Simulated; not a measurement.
A starting guess for MoS2:

```yaml
crystal:
  lattice:
    - [0.00000, 2.98875, 2.98875]
    - [2.98875, 0.00000, 2.98875]
    - [2.98875, 2.98875, 0.00000]
  atoms:
    - { symbol: Mo, position: [0.00000, 0.00000, 0.00000] }
    - { symbol: S, position: [0.25000, 0.25000, 0.25000] }
    - { symbol: S, position: [0.75000, 0.75000, 0.75000] }
```

Task: What pressure does PBE (plane waves, PAW) find here?

Result: -6.6 GPa.

Task: Cell and atoms are relaxed under the start's symmetry. What changes?

Result: The volume shrinks by 5.3 % and the energy changes by -20 meV/atom; space group Fm-3m. Structure at the end of this first relaxation, on a coarse k-mesh:
```yaml
crystal:
  lattice:
    - [0.00000, 2.93547, 2.93547]
    - [2.93547, 0.00000, 2.93547]
    - [2.93547, 2.93547, 0.00000]
  atoms:
    - { symbol: Mo, position: [0.00000, 0.00000, 0.00000] }
    - { symbol: S, position: [0.25000, 0.25000, 0.25000] }
    - { symbol: S, position: [0.75000, 0.75000, 0.75000] }
```

A made-up cell: these elements were put on the sites of a structure type; neither database checked (COD, Materials Project) lists it. It is not the phase usual at ambient conditions (space group No. 160, 194). Symmetry was held in the PBE relaxation; its stability against distortions is not shown here. The run is not spin-polarised.

Potentials: the later of the program's two PAW sets.
